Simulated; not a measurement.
In plane-wave PAW r²SCAN, Ga3Ni2 in the La2O3 or Ni2Al3 type structure (P-3m1) relaxes to a = 4.023 Å, c = 4.850 Å. Against the elements it lies at -0.43 eV/atom, with no fitted shifts.

Electronic character: metallic (no gap).

The first step of the workflow began from a Materials Project structure, measured or hypothetical; the Crystallography Open Database files this formula in space group No. 164, but the cells were not matched. Whether it is the stable phase at ambient conditions was not checked. Symmetry was held in the r²SCAN relaxation; its stability against distortions is not shown here. The run is not spin-polarised. Axis ratios of metals converge slowly with the k-mesh, so a and c are less sure than the volume. The references are the lowest solids computed at this level, not always the standard phases. Scalar-relativistic: spin–orbit coupling is off unless named, which matters more the heavier the elements.

Potentials: the earlier of the program's two PAW sets. The files were generated under PBE; for other functionals the program regenerates the frozen cores, and for LDA and PBEsol the local potential too.
